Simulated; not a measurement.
Nb:
```
CELL_PARAMETERS angstrom
      2.34688     1.35497     0.91814
     -2.34688     1.35497     0.91814
      0.00000    -2.70994     0.91814
ATOMIC_POSITIONS crystal
  Nb 0.00000 0.00000 0.00000
```

Relaxed with PBEsol. Special points in fractions of this cell's reciprocal vectors: Γ (0.000, 0.000, 0.000); L (0.500, 0.000, 0.000); T (0.500, -0.500, 0.500); P0 (0.243, -0.757, 0.243); P2 (0.243, 0.243, 0.243); F (0.500, -0.500, 0.000).

Q: List the band energies nearest the Fermi level at these points for DFT-PBEsol with spin–orbit coupling with PAW potentials.

A: In eV from the Fermi level; about four levels below and three above (degenerate sets whole), none deeper than 8.9 eV; points with the same levels are listed once.

```csv
k,below,above
Γ,-6.00 -6.00 -0.09 -0.09,0.46 0.46 0.56 0.56
L,-3.89 -3.89 -1.72 -1.72,2.63 2.63 3.24 3.24
T,-3.93 -3.93 -3.92 -3.92,5.49 5.49 5.60 5.60
P0,-1.24 -1.24 -0.74 -0.74,4.19 4.19 4.21 4.21
F,-3.86 -3.86 -1.84 -1.84,2.18 2.18 3.58 3.58
```

Space group R-3m (nearly bcc (W type)). The cell lies within 0.15 Å of space group Im-3m (bcc (W type)), so the lower symmetry may be a remainder of the relaxation. The cell was relaxed with PBEsol under the symmetry of its start. The run is not spin-polarised.

Potentials: the earlier of the program's two PAW sets. The files were generated under PBE; for other functionals the program regenerates the frozen cores, and for LDA and PBEsol the local potential too.
